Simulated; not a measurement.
The relaxed structure here is a generated cell of WC: the first start was made by a random draw of sites in a space group, and the end was not matched to a known phase here, so it may be hypothetical. Known forms of WC include space group No. 187.

A relaxed structure of WC. Space group Pmmm (No. 47). All values below come from PBE (plane waves to 420 eV, PAW, scalar-relativistic).

```cif
data_C3W3
_chemical_formula_sum 'C3 W3'
_space_group_name_H-M_alt 'Pmmm'
_space_group_IT_number 47
_space_group_name_Hall '-P 2 2'
_cell_length_a 3.00868
_cell_length_b 3.00871
_cell_length_c 7.35321
_cell_angle_alpha 90.000
_cell_angle_beta 90.000
_cell_angle_gamma 90.000
loop_
_atom_site_label
_atom_site_type_symbol
_atom_site_symmetry_multiplicity
_atom_site_Wyckoff_symbol
_atom_site_fract_x
_atom_site_fract_y
_atom_site_fract_z
_atom_site_occupancy
C1 C 1 d 0.50000 0.00000 0.50000 1
C2 C 1 c 0.00000 0.00000 0.50000 1
C3 C 1 e 0.00000 0.50000 0.00000 1
W1 W 2 r 0.00000 0.50000 0.27796 1
W2 W 1 b 0.50000 0.00000 0.00000 1
```

For WC, the volume per atom is 11.09 Å³ and the band gap is no gap (metallic). The density of states at the Fermi level is about 0.57 states/eV/atom (0.05 eV Fermi–Dirac broadening, 15×15×7 k-mesh). The shortest distances is C–C 1.50 Å; C–W 2.04 Å; W–W 2.95 Å and the k-mesh comes out as 15×15×7.

Band energies at high-symmetry points (eV from the Fermi level; labels of this space group; no spin-orbit coupling), from −5 eV up to 2.0 eV:

| point | energies |
|---|---|
| Γ | -4.07 -3.56 -2.69 -2.29 -1.55 -1.51 -1.43 -1.39 0.08 1.48 1.99 |
| X | -4.81 -4.03 -3.40 -2.86 -2.58 -2.20 -1.36 -1.11 0.37 0.80 1.65 1.67 |
| S | -4.93 -4.62 -4.60 -4.04 -3.53 1.12 1.20 1.91 |
| Y | -3.81 -3.50 -3.25 -2.28 -1.43 -0.76 0.40 0.84 0.95 1.62 |
| Z | -4.34 -3.81 -2.83 -2.75 -2.05 -1.32 -0.85 0.09 0.23 0.56 1.85 2.00 |
| U | -4.79 -4.43 -3.79 -2.78 -2.71 -2.49 -0.22 -0.08 0.06 1.43 1.74 1.83 |
| R | -4.38 -4.14 -3.93 -3.16 -2.70 -0.62 0.59 |
| T | -4.05 -3.62 -3.12 -2.93 -1.03 -0.36 0.01 0.21 1.90 1.98 |

The calculation was run without spin polarisation, so magnetism was not tested.

The run could not lower the symmetry of its start; a shaken copy of this end point relaxes with PBE to Pmmm (No. 47), 0.34 eV/atom lower.
